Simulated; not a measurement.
WP4Si2:
```yaml
crystal:
  lattice:
    - [3.47769, 0.00000, 0.00000]
    - [-1.73885, 3.01177, 0.00000]
    - [0.00000, 0.00000, 45.00000]
  atoms:
    - { symbol: P, position: [0.33333, 0.66667, 0.39590] }
    - { symbol: Si, position: [0.66667, 0.33333, 0.41858] }
    - { symbol: P, position: [0.66667, 0.33333, 0.46841] }
    - { symbol: W, position: [0.00000, 0.00000, 0.50000] }
    - { symbol: P, position: [0.66667, 0.33333, 0.53159] }
    - { symbol: Si, position: [0.66667, 0.33333, 0.58142] }
    - { symbol: P, position: [0.33333, 0.66667, 0.60410] }
```
The layer is periodic in x and y and isolated along z.

Relaxed with PBE.

Q: All from PBE (plane waves, PAW), unless another level is named. Give the electron affinity (Kohn–Sham).

A: 4.54 eV.

Q: Predict the gap with spin–orbit coupling.

A: 0.28 eV.

Q: Next, the electron effective mass, in the valley at K?

A: 0.18 mₑ.

Q: Give the ionisation potential (Kohn–Sham).

A: 5.06 eV.

Space group P-6m2 (MA2Z4 (prismatic core, outer Z over the empty site)-type). The layer was typed in or built on a layer type; whether it exists free-standing was not checked. The PBE relaxation kept the symmetry of its start; its stability against distortions is not shown here. No spin polarisation was allowed. Spin–orbit coupling is left out wherever it is not named.

Potentials: the later of the program's two PAW sets.
